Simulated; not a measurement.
A relaxed structure of VN. These are PBEsol (plane waves to 420 eV, PAW, scalar-relativistic) values and carry that method's errors.

```xyz
2
Lattice="0.0000 2.0366 2.0366 2.0366 0.0000 2.0366 2.0366 2.0366 0.0000" Properties=species:S:1:pos:R:3 pbc="T T T"
V      2.0366     2.0366     2.0366
N      0.0000     0.0000     0.0000
```

Problem. Find the space group and the Wyckoff positions (tolerance 0.01 Å).

Solution. Space group Fm-3m (No. 225); a = 4.0732 Å, b = 4.0732 Å, c = 4.0732 Å, α = 90.00°, β = 90.00°, γ = 90.00°

| atom | site | symmetry | x | y | z |
|---|---|---|---|---|---|
| V | 4b | m-3m | 0.5000 | 0.5000 | 0.5000 |
| N | 4a | m-3m | 0.0000 | 0.0000 | 0.0000 |

This is the rock salt type.

Problem. Give the shortest distances between elements (the closest pairs, up to four, under 3.6 Å).

Solution. N–V 2.04 Å; V–V 2.88 Å; N–N 2.88 Å.

* **Volume per atom**: 8.45 Å³
* **Density**: 6.38 g/cm³
* **Band gap**: no gap (metallic)
* **Density of states at the Fermi level**: about 0.78 states/eV/atom (0.05 eV Fermi–Dirac broadening, 20×20×20 k-mesh)
* **Magnetic moment**: zero (the starting moments vanished)

No spin polarisation in the result: the starting moments vanished.

The run could not lose the symmetry of its start.
